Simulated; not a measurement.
## RaS (WC-type structure)

Computed with an electronic-structure code (plane waves, PAW, 600 eV cutoff): r²SCAN, scalar-relativistic, no spin polarisation, 6×6×6 k-mesh, Gaussian smearing of 0.05 eV; PAW files: the program's generated set soft_2.

```
CELL_PARAMETERS angstrom
4.48427 0.00000 0.00000
-2.24213 3.88349 0.00000
0.00000 0.00000 4.09498
ATOMIC_POSITIONS crystal
Ra 0.00000 0.00000 0.00000
S 0.66667 0.33333 0.50000
```

This is a trial structure: the heavier alkaline earths' oxides and chalcogenides take the rock-salt structure.

The cell is relaxed to zero pressure at this level.

The cell has space group P-6m2 (read at 0.01 Å). In it the stress is -0.01, -0.01, -0.10, 0.00, 0.00, 0.00 GPa, so the shape isn't fully relaxed, and the largest force component 0.000 eV/Å. Each change below starts from this cell, without further relaxation. Stress is in GPa, positive in compression, in the order xx, yy, zz, yz, xz, xy; energies are counted from the cell above.

What happens when atom 2 (S) is moved by 0.08 Å along x?

The energy changes by 7.5 meV per cell, and the force on it along the shift is -0.187 eV/Å (−F/u = 2.33 eV/Å²). Stress: 0.04, 0.04, -0.01, 0.00, 0.00, -0.34.
```
atom  Fx (eV/Å)      Fy     Fz
 Ra1      0.187  -0.011  0.000
  S2     -0.187   0.011  0.000
```
In a harmonic crystal the energy would rise by −½F·u = ½ × 2.33 × 0.08² eV = 7.5 meV, which matches.

What stress follows from an engineering strain of -1 % in xz, atoms carried along?

0.00, -0.01, -0.09, 0.00, 0.15, 0.00 GPa; the energy changes by 0.3 meV per cell.
The change of the stress over the strain gives a clamped-atom stiffness of about 15.0 GPa for this component.

All atoms and the cell are disturbed at random:
```
CELL_PARAMETERS angstrom
4.43421 0.00920 -0.05029
-2.20913 3.86207 -0.02805
-0.04592 -0.05609 4.07931
ATOMIC_POSITIONS crystal
Ra 0.92366 0.96187 0.99291
S 0.74301 0.37146 0.50709
```
Give the energy change, the stress and the forces.

331.7 meV per cell; stress 1.16, 4.64, 4.59, 0.64, -0.21, -3.25 GPa. The gap on the mesh goes from 2.44 eV to 2.36 eV.
| atom | Fx (eV/Å) | Fy | Fz |
| --- | --- | --- | --- |
| Ra1 | 0.755 | 0.444 | 0.302 |
| S2 | -0.755 | -0.444 | -0.302 |

Kohn–Sham gaps of semilocal functionals lie under measured ones, often by a third or more. No spin–orbit coupling, a notable omission for heavy elements.

Run times: 4 timed runs behind this (r2SCAN single point; inputs of 2 atoms) took 18 to 62 s of wall time each, on 2 threads of Arm Neoverse N1. Launch command: `dft run input.yaml --threads 2 --pin off --max-ram 3072MiB --backend cpu --events-out ev --progress --plain --runs-dir out`. The hosts were shared, and the program was a development build.
